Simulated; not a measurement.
The start is a relaxed Hf cell displaced along its unstable phonon at q = (½, 0, 0) of its primitive reciprocal cell (91i cm⁻¹), largest move 0.15 Å. The cell and all atomic positions are relaxed at zero pressure with PBE (plane waves to 420 eV, PAW, scalar-relativistic). The first steps use a coarse 13×13×13 k-mesh.

Starting cell:
```yaml
crystal:
  lattice:
    - [-3.54599, 3.54599, 3.54599]
    - [1.77300, -1.77300, 1.77300]
    - [1.77300, 1.77300, -1.77300]
  atoms:
    - { symbol: Hf, position: [0.00000, 0.97009, 0.02991] }
    - { symbol: Hf, position: [0.50000, 0.02991, 0.97009] }
```

Task: Which atoms feel the largest initial force, and how large is it?

Result: 0.43 eV/Å, on Hf1, Hf2 (atoms numbered as listed).

Task: How does the volume per atom move from start to end?

Result: +1.1 %, from 22.29 to 22.53 Å³/atom.

Task: Does it find its way back to the structure it was made from?

Result: It does not go back: it reaches P6₃/mmc (No. 194), hcp (Mg type), 0.18 eV/atom below the parent.

Task: How do the shortest distances between atoms change?

Result: The closest pairs of elements (up to four, under 3.6 Å), start → end: Hf–Hf 3.07 → 3.14 Å.

Task: Is the relaxed structure metallic? Give its gap.

Result: Zero (metallic).

Final values are on a 17×17×9 k-mesh of the relaxed cell. No spin polarisation in the result.

The run could not lose the symmetry of its start.

Of the parent cell (Im-3m (No. 229)): This is a known allotrope of Hf, reached from a generated start. Known forms of Hf include space group No. 194.
